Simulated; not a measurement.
Input file for the program:

Input:
```yaml
crystal:
  lattice:
    - [2.7850042682, 2.784267799, 0.0]
    - [-2.7850042682, 2.784267799, 0.0]
    - [-2.7797120972, 0.0, 7.2233416319]
  atoms:
    - { symbol: Y, position: [0.8748311261, 0.8748311261, 0.25] }
    - { symbol: Y, position: [0.1251688739, 0.1251688739, 0.75] }
    - { symbol: Si, position: [0.4568103931, 0.2929650576, 0.4139450404] }
    - { symbol: Si, position: [0.5431896069, 0.7070349424, 0.5860549596] }
    - { symbol: Si, position: [0.2929650576, 0.4568103931, 0.0860549596] }
    - { symbol: Si, position: [0.7070349424, 0.5431896069, 0.9139450404] }
kpoints:
  mp_grid: { grid: [11, 11, 6] }
  band_path:
    path:
      - [[0.0, 0.0, 0.0], [0.0, 0.0, 0.5], [0.4627241846, 0.4627241846, 0.5]]  # Γ-A-I_2
      - [[-0.4627241846, 0.5372758154, 0.5], [-0.5, 0.5, 0.5], [0.0, 0.0, 0.0], [0.5, 0.5, 0.0]]  # I-M_2-Γ-Y
      - [[0.0, 0.5, 0.5], [0.0, 0.0, 0.0], [0.0, 0.5, 0.0]]  # L_2-Γ-V_2
    npoints: 16
basis: { xc_grid: 2 }
hamiltonian:
  xc: pbesol
  pseudopotentials: { kind: paw }
scf:
  n_extra_bands: 12
  convergence: { dr2_threshold: 0.0000000001 }
  occupations: { method: gaussian, width: 0.05 }
checkpoint: { write: metal.run }
output:
  forces: true
  stress: true
  eigenvalues: true
  cutoff_correction: 700 eV
  dos:
    e_range: [-15.0, 12.0]
    de: 0.05
    nscf_kmesh: { grid: [16, 16, 9] }
    projected: { site_lists: { cell: [Si, Y] } }
```

Output (shortened):

```
Pseudopotential: Y, paw, valence charge 11
Pseudopotential: Si, paw, valence charge 4
Functional definition: PBEsol
Crystal: 6 atoms, lattice volume = 112.022 Å³
Basis set: ecut = 420 eV, 2197 PW (Γ), exchange–correlation on 54×54×108 points (8 copies of the dense FFT grid, shifted against one another)
Bands: 31, of which v1, the nominal top of the filled ones, is band 19 counted from 1 (18 counted from 0)
Symmetry: 4 space group operations
Space group: C2/c (ITA 15), of the structure as read, at distance tolerance 4.8e-5 Å
k-points: 204 of 726
SCF iter   1: F=—  HF=-10079.912352 eV  |F-HF|=—  |Δ(HF+E_count)|=         —  Δρ=2.38e-3  dr2=1.13e-2  ethr=1.77e-3  ⟨swp⟩=5.4  Hψ=30364  notcnv=0  defer=223
preconditioner: auto → Kerker (q_TF=auto, 2.278 Å⁻¹)
SCF iter   2: F=—  HF=-10079.909253 eV  |F-HF|=—  |Δ(HF+E_count)|=   3.10e-3  Δρ=1.34e-3  dr2=3.23e-3  ethr=2.98e-5  ⟨swp⟩=1.9  Hψ=9828  notcnv=0  defer=408
SCF iter   3: F=—  HF=-10079.908507 eV  |F-HF|=—  |Δ(HF+E_count)|=   7.46e-4  Δρ=2.06e-4  dr2=7.49e-5  ethr=8.51e-6  ⟨swp⟩=2.0  Hψ=6775  notcnv=0  defer=408
SCF iter   4: F=—  HF=-10079.908478 eV  |F-HF|=—  |Δ(HF+E_count)|=   2.86e-5  Δρ=5.94e-5  dr2=4.76e-6  ethr=1.97e-7  ⟨swp⟩=2.1  Hψ=6968  notcnv=0  defer=408
SCF iter   5: F=—  HF=-10079.908476 eV  |F-HF|=—  |Δ(HF+E_count)|=   1.86e-6  Δρ=7.07e-6  dr2=8.09e-8  ethr=1.25e-8  ⟨swp⟩=2.1  Hψ=7261  notcnv=0  defer=408
SCF iter   6: F=—  HF=-10079.908477 eV  |F-HF|=—  |Δ(HF+E_count)|=   7.83e-7  Δρ=1.80e-6  dr2=4.41e-9  ethr=2.13e-10  ⟨swp⟩=2.6  Hψ=8908  notcnv=0  defer=408
SCF iter   7: F=—  HF=-10079.908477 eV  |F-HF|=—  |Δ(HF+E_count)|=  7.49e-10  Δρ=2.99e-7  dr2=1.37e-10  ethr=1.16e-11  ⟨swp⟩=2.7  Hψ=7542  notcnv=0  defer=408
SCF iter   8: F=-10079.908477 eV  HF=-10079.908477 eV  |F-HF|=7.28e-12  |Δ(HF+E_count)|=  1.64e-11  Δρ=6.37e-8  dr2=8.49e-12  ethr=1.00e-12  ⟨swp⟩=9.1  Hψ=27178  notcnv=0
SCF 1 converged in 8 iterations: F = -10079.908477 eV  dr2 = 8.49e-12
NSCF: frozen V_eff on 115 k-points
NSCF: frozen V_eff on 617 k-points
SCF converged after 8 iterations
Free energy (F): -10079.908477 eV
Harris-Foulkes:  -10079.908477 eV  (|F-HF|=7.28e-12)
Internal energy: -10079.905573 eV  (E = F + TS)
E sigma→0 (E₀):  -10079.907025 eV
Entropy (-TS):   -0.002904 eV (-0.484 meV/atom)
Estimated correction to a cutoff of 700 eV: -0.001917 eV
Fermi energy:    11.190750 eV
--- Per-component energies (eV) ---
  E_band       = -126.131749
  E_kinetic    = 781.706447
  E_local      = -1194.982239  (includes V_loc(G=0)·N_el)
  E_nonlocal   = 206.404664
  E_hartree    = 396.000322
  E_xc         = -568.905610
  E_vxc        = -592.588784  (∫ρ·V_xc dr)
  E_paw        = -7542.357177  (= ΣΔE_a)
  E_vpaw       = -118.672499  (= ΣTr[D̂ρ^β])
  E_aug_tail   = 0.000030  (compensation charges beyond the density's cutoff)
  E_ewald      = -2158.195797
  E_core_change = 0.423788  (= ΣΔE_core)
  E_smearing   = -0.002904  (= −TS)
  E_closure    = 0.000000  (closes the sum)
  Σ components = -10079.908477   (vs F -10079.908477, Δ=0.00e0)
  [band-id]    e_kinetic+e_local+e_nonlocal+2·e_hartree+e_vxc+e_vpaw+e_augmentation_tail = -126.131736   (vs E_band -126.131749, Δ=1.22e-5)
--- Forces (eV/Å), atoms counted from 1 ---
  atom   1  Y      0.00000000     0.00015641     0.00000000
  atom   2  Y      0.00000000    -0.00015641     0.00000000
  atom   3  Si     0.00026187     0.00013245     0.00054656
  atom   4  Si    -0.00026187    -0.00013245    -0.00054656
  atom   5  Si    -0.00026187     0.00013245    -0.00054656
  atom   6  Si     0.00026187    -0.00013245     0.00054656
  max |Σ_I F_I| component: 0.00e0 eV/Å
--- Stress (GPa, compression-positive) ---
        0.001424       0.000000       0.001202
        0.000000       0.003088       0.000000
        0.001202       0.000000      -0.002685
  P = ⅓ Tr σ = 0.0006 GPa (0.006 kbar)
--- Band table (eV; the first three rows and the last of 204) ---
  k-point 0: bands = ["-31.3232", "-31.3146", "-11.5459", "-11.3760", "-11.3530", "-11.3528", "-11.3490", "-11.3488", "-1.0351", "1.1970", "2.2992", "7.5281", "7.7277", "7.7287", "8.8527", "8.8630", "8.8638", "9.9841", "10.4143", "10.8220", "12.2345", …
  k-point 1: bands = ["-31.3227", "-31.3152", "-11.5348", "-11.3877", "-11.3581", "-11.3581", "-11.3437", "-11.3437", "-0.9525", "0.7966", "2.8039", "6.9326", "7.7319", "7.7327", "8.8578", "8.8585", "8.9449", "9.6923", "10.9129", "11.2589", "12.4954", …
  k-point 2: bands = ["-31.3211", "-31.3168", "-11.5044", "-11.4195", "-11.3630", "-11.3630", "-11.3387", "-11.3387", "-0.7092", "0.2002", "3.7136", "5.8608", "7.7404", "7.7409", "8.8477", "8.8482", "8.9978", "9.3275", "11.9464", "12.0233", "12.3440", …
  k-point 203: bands = ["-31.3042", "-31.3034", "-11.5037", "-11.4979", "-11.4902", "-11.4869", "-11.4090", "-11.3965", "1.1760", "1.4572", "3.1643", "3.6541", "6.2933", "6.3998", "7.3702", "7.7533", "8.2058", "8.3520", "11.0236", "11.2411", "13.7202", …
```

Cost: roughly 2.1 core-minutes on shared cores.

Space group I4_1/amd. The workflow started from a Materials Project entry (that database holds measured and hypothetical structures alike); the Crystallography Open Database copy checked does not list it. COD files the formula under space group No. 191, so this cell is another polymorph or a model. Its standing as an ambient phase is unchecked. The PBEsol relaxation kept the symmetry of its start; of distortions, only those at the zone centre were tested. No spin polarisation was allowed. Point labels and valley counts follow the cell and symmetry of the run, lower than the named group. Scalar-relativistic: spin–orbit coupling is off unless named, which matters more the heavier the elements.

Potentials: the later of the program's two PAW sets.

The program is a plane-wave DFT code.
